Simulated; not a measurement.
In PBE (plane waves, PAW), WS2 in the CdI2 type structure (P-3m1) relaxes to a = 3.214 Å, c = 7.109 Å. W has 6 nearest neighbours from 2.43 Å (octahedral); S has 3 nearest neighbours from 2.43 Å (trigonal pyramidal). Against the elements it lies at -52 kJ/mol-atom, with no fitted shifts.

Electronic character: metallic (no gap).

The cell is a constructed one: a structure type filled with these elements; the Crystallography Open Database copy checked does not list it. It is not the phase usual at ambient conditions (space group No. 194). The cell was relaxed with PBE under the symmetry of its start; its stability against distortions is not shown here. The run is not spin-polarised. A crystal of weakly bound layers computed without a dispersion correction: the cell and the soft elastic constants depend strongly on that. The references are the lowest solids computed at this level, not always the standard phases. Spin–orbit coupling is left out wherever it is not named.

Potentials: the later of the program's two PAW sets.
